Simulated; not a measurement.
The relaxed structure here is a generated cell of GaPt: the first start was made by placing the elements on the sites of a structure type, and the end was not matched to a known phase here, so it may be hypothetical.

The end point of a relaxation of GaPt. Space group P4/nmm (No. 129). Method: PBEsol (plane waves to 420 eV, PAW, scalar-relativistic).

Space group P4/nmm, origin choice 1 (No. 129); a = 3.411 Å, b = 3.411 Å, c = 5.245 Å, α = 90.00°, β = 90.00°, γ = 90.00°

| atom | site | symmetry | x | y | z |
|---|---|---|---|---|---|
| Ga | 2c | 4mm | 0.0000 | 0.5000 | 0.3414 |
| Pt | 2c | 4mm | 0.5000 | 0.0000 | 0.1702 |

```yaml
volume_per_atom: 15.26 Å³
band_gap: zero (metallic)
Density of states at the Fermi level: about 0.42 states/eV/atom (0.05 eV Fermi–Dirac broadening, 14×14×9 k-mesh)
shortest_distances: Ga–Pt 2.56 Å; Ga–Ga 2.93 Å; Pt–Pt 3.00 Å
k-mesh: 14×14×9
```

Band energies at high-symmetry points (eV from the Fermi level; labels of this space group; no spin-orbit coupling), from −5 eV up to 2.4 eV:

```csv
point,energies
Γ,-4.63 -3.54 -3.54 -2.95 -2.91 -2.04 -2.04 -1.69 -1.41 -1.19 1.96 1.96
X,-3.90 -3.90 -3.29 -3.29 -2.06 -2.06 -1.43 -1.43 -1.16 -1.16
M,-2.90 -2.90 -2.90 -2.90 -2.56 -2.56 -1.44 -1.44 -0.22 -0.22
Z,-4.55 -3.22 -3.22 -3.09 -2.91 -2.91 -2.90 -2.69 -1.71
R,-4.15 -4.15 -3.96 -3.96 -2.18 -2.18 -1.70 -1.70 -1.10 -1.10
A,-4.22 -4.22 -4.15 -4.15 -1.44 -1.44 -0.61 -0.61 -0.53 -0.53 2.14 2.14
```

No spin polarisation in the result.

The run could not lose the symmetry of its start, so the end can be a saddle point.

It was reached from a disturbed copy of a Fm-3m (No. 225) cell (rock salt type), against which it lies -0.20 eV/atom.
